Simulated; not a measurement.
CaGe2O5 in space group C2/c (No. 15; Pearson symbol mS32) at seven volumes, the unnamed program at the LDA level (PAW), shape and atoms relaxed at each. One row is withheld.

```csv
V (Å³/atom),P (GPa),gap on the k-mesh (eV)
10.048,15.74,3.84
10.379,9.57,3.54
10.711,4.38,3.26
11.042,-0.01,2.98
11.373,-3.72,2.71
11.705,-6.87,2.45
12.036,?,?
```

Problem. Fit the shown pressures and predict the withheld one.

Solution. P = (3/2)B₀(x^(7/2) − x^(5/2))[1 + (3/4)(B′ − 4)(x − 1)] with x = (V₀/V)^(2/3). Least squares on the six rows gives V₀ = 11.041 Å³/atom, B₀ = 134 GPa, B′ = 4.59. At V = 12.036, x = 0.9441 and P = -9.49 GPa. The run itself gave -9.53 GPa.

Problem. Do the same for the gap.

Solution. A parabola in y = ln(V/V₀) gives E_g = 2.98 + (-9.1)y + (0)y² eV; at y = 0.0863 that is 2.20 eV. The run gave 2.20 eV.

The first step of the workflow began from a Materials Project structure, measured or hypothetical; the Crystallography Open Database copy checked does not list it. COD files the formula under space group No. 1, 2, so this cell is another polymorph or a model. Its standing as an ambient phase is unchecked. The LDA relaxation kept the symmetry of its start; its stability against distortions is not shown here. Spin–orbit coupling is left out wherever it is not named.

Potentials: the later of the program's two PAW sets.
